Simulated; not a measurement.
In DFT-HSE06 with PAW potentials, BeO in the hexagonal phase (P6_3mc; Be on 2a, Be on 2b, O on 2a, O on 2b) relaxes to a = 2.682 Å, c = 8.734 Å. Be on 2a has 4 nearest neighbours from 1.64 Å (tetrahedral); Be on 2b has 4 nearest neighbours from 1.64 Å (tetrahedral); O on 2a has 4 nearest neighbours from 1.64 Å (tetrahedral); O on 2b has 4 nearest neighbours from 1.64 Å (tetrahedral).

The Kohn–Sham gap is 9.61 eV (direct). The valence maximum lies at Γ and the conduction minimum at Γ.

The bulk modulus is 228 GPa. Bader charges are Be +1.75, O -1.75 e.

A made-up cell: these elements were put on the sites of a structure type. Its sites differ from those of the usual phase in this space group: another stacking or structure type. Symmetry was held in the HSE06 relaxation; its stability against distortions is not shown here. The hybrid was solved on a coarse mesh, the path and, where they were found, the r²SCAN edge points; its band edges are the extreme levels among these.

Potentials: the later of the program's two PAW sets.
